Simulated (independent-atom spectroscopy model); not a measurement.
# Ion backscattering of Nb₂Cr₄Si₅

Material: Nb₂Cr₄Si₅, density 6.174 g/cm³ (from a DFT-relaxed cell). Calculated for a thin film: kinematic factor at the mean atomic weight, Rutherford cross section in the laboratory frame with L'Ecuyer screening, area = atoms × cross section. Energy loss, isotope splitting and nuclear resonances are left out, resolution is ideal, and atoms about as light as the ion give no peak.

Input settings:

```yaml
task: "rbs"
elements: ["Nb", "Cr", "Si"]
counts: [2, 4, 5]
density: 6.174   # g/cm^3
ion: "Li"
ion_energy: 2.0   # MeV
scattering_angle: 120   # deg
```

Conditions: 2 MeV ⁷Li ions, scattering angle 120°.

```csv
energy (keV),assignment,relative intensity,kinematic factor,cross section (b/sr)
928,Si,27.5,0.4641,0.941
1330,Cr,67.9,0.6652,2.91
1594,Nb,100.0,0.7969,8.56
```
